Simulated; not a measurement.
One crystal and one scan (scan of one atom of the cell) at two levels, PBE (plane waves to 420 eV, PAW, scalar-relativistic) and r2SCAN (plane waves to 500 eV, PAW, scalar-relativistic), each from its own relaxed cell and on its own mesh.

The crystal is Mg2Ge (anti-fluorite); one Mg atom of a 3-atom cell moves by s along Cartesian z, with its periodic images.

The energy includes the smearing's −TS. Mg2Ge was relaxed with its symmetry unable to fall. As the smearing reaches across the gap at some points, energies and forces of such displacements shift with the k mesh and the smearing.

```tsv
quantity	run 1	run 2
Lattice constant a (Å)	6.367	6.421
Force constant k = d²E/ds² at s = 0 (finite differences) (eV/Å²)	4.36	3.90
```

Question: Which run is which level?

Answer: Run 2 is PBE, run 1 is r2SCAN. PBE gives the higher value for: lattice constant a. PBE gives the lower value for: force constant k = d²E/ds² at s = 0. Both give the same shape of the curve: a single well with its minimum at or next to zero displacement. Neither level is exact: the differences show how much the result hangs on the functional.

(For displaced atoms, the force is minus the slope of the energy, and its curvature is a force constant, which sets phonon frequencies.)
